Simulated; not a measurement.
ZnCl₂:
Space group I-42d (No. 122); a = 5.5935 Å, b = 5.5935 Å, c = 9.9489 Å, α = 90.00°, β = 90.00°, γ = 90.00°

| atom | site | symmetry | x | y | z |
|---|---|---|---|---|---|
| Zn | 4a | -4.. | 0.0000 | 0.0000 | 0.0000 |
| Cl | 8d | .2. | 0.2500 | 0.2716 | 0.3750 |
(The calculation used a cell of 6 atoms; values per cell refer to that cell.)

Relaxed at zero pressure with plane-wave PAW PBEsol.

Q: The volume is raised by 3 % and shape and atoms relax at that volume. What pressure results, and how do the axes share the change?

A: -0.2 GPa; a 1.8 %, b 1.8 %, c -0.6 %; the energy rises by 0 meV/atom.

Q: The gap sampled on the k-mesh is 4.06 eV before. And after?

A: 4.09 eV.

Q: Give the new structure.

A: 
Space group I-42d (No. 122); a = b = 5.6949 Å, c = 9.8857 Å, α = β = γ = 90.00°

```json
[
 {"atom": "Zn", "site": "4a", "symmetry": "-4..", "x": "0.0000", "y": "0.0000", "z": "0.0000"},
 {"atom": "Cl", "site": "8d", "symmetry": ".2.", "x": "0.2500", "y": "0.2788", "z": "0.3750"}
]
```

The phase is kept; no other phase was compared at this pressure.

The axis ratio c/a = 1.78 of the starting cell, relaxed at zero pressure, departs by over 6 % from that of the usual cell of this phase: another minimum, or an error of the functional. Symmetry was held in the PBEsol relaxation; whether a distortion lowers the energy is not shown.

Potentials: the later of the program's two PAW sets.
